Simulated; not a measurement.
CsCl-type PaTe

Method: LDA, scalar-relativistic; collinear spin; PAW, 420 eV, 8×8×8 k-mesh, Gaussian smearing of 0.05 eV. The datasets are the program's generated set soft_2.

```xyz
2
Lattice="3.6535 0.0000 0.0000 0.0000 3.6535 0.0000 0.0000 0.0000 3.6535" Properties=species:S:1:pos:R:3 pbc="T T T"
Pa    0.0000    0.0000    0.0000
Te    1.8268    1.8268    1.8268
```

This is a trial structure: such lanthanide and actinide compounds mostly take the rock-salt structure.

Magnetic state: non-magnetic, site spin moments none.

The cell above was scaled in volume, its shape and atoms being fixed by the lattice's symmetry. Energies are counted from the cell above.

The cell is relaxed to zero pressure at this level.

```csv
V (Å³/atom),ΔE (meV/atom),P (GPa)
23.41,?,?
23.90,3.6,2.5
24.38,0.0,0.0
24.87,3.4,-2.2
25.36,13.2,-4.1
```

Q: Fill in the withheld row.

A: ΔE (meV/atom): 15.1, P (GPa): 5.2.

Q: What do the points give for the equilibrium volume, the bulk modulus and its pressure derivative (third-order Birch–Murnaghan)?

A: V0 = 24.38 Å³/atom, B0 = 116 GPa, B0′ = 4.5.

B0·V0 = 115.8 GPa × 24.38 Å³ = 17.63 eV/atom sets the scale: near the minimum ΔE ≈ ½ B0 V0 x², with x = V/V0 − 1, and a pressure of 1.2 GPa squeezes the volume by about 1 %. At the ends of the curve: x = −4.0 % predicts 14.0 meV/atom and the run gives 15.1; x = +4.0 % predicts 14.2 meV/atom and the run gives 13.2. The lopsidedness is anharmonic: atoms resist being pushed together more than being pulled apart.

No spin–orbit coupling, a notable omission for heavy elements. The starting moments died out; a magnetic state reached from other starts isn't excluded. The run is a metal.

Run times: 5 of the runs behind this (inputs of 2 atoms) needed 4.8 to 10 s of wall time each (median 5.6 s), on 4 threads of Arm Neoverse N1. Launch command: `dft run input.yaml --threads 4 --pin off --max-ram 4096MiB --backend cpu --events-out ev --progress --plain --runs-dir out`. The hosts were shared, so the times are rough. The program was a development build.
